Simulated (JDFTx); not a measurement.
```json
{
 "surface": "Co(100)",
 "bulk": "Co, Fm-3m, lattice of mp-102 (not re-optimised)",
 "slab": "5 atoms in 5 planes, (1×1), 6.9 Å between the outermost planes",
 "in-plane cell": "2.484 × 2.484 Å, 6.17 Å²",
 "cell_height": "26.0 Å",
 "sampling": "10×10×1 k mesh, Fermi smearing 0.004 Ha, spin-polarised from a ferromagnetic start"
}
```

This isn't the element's usual form at ambient conditions.

Adsorbate: C on both faces at 1.00 monolayer, started bridge and relaxed in vacuum, keeping the symmetry of the start.

Method: PBE, GBRV ultrasoft potentials, plane waves to 20/100 Ha, in JDFTx (a modified build). The adsorption energy per C is [E(slab + 2 C) − E(slab)]/2 − (E(CH4) − 2 E(H2)), with the gas molecules relaxed at the same level and slab energies taken as (E + F)/2, the usual estimate of zero smearing. In reaction energies these potentials put H₂ about 0.03 eV too high against large-basis PBE. No zero-point energy or vibrational entropy is included. Both faces are alike, and the cell allows no reconstruction beyond its size.

**Question.** Predict the adsorption energy and the geometry, and the change of the work function.

**Answer.** 2.61 eV. C sits 0.46 Å above the highest substrate atom, bound to 4 Co at 1.82 Å. The work function goes from 4.64 to 5.10 eV. In CANDLE, water, 1 M NaCl, at zero charge, the adsorption energy is 2.61 eV and the potential of zero charge moves from -0.13 to 0.47 V vs SHE (4.44 V convention).
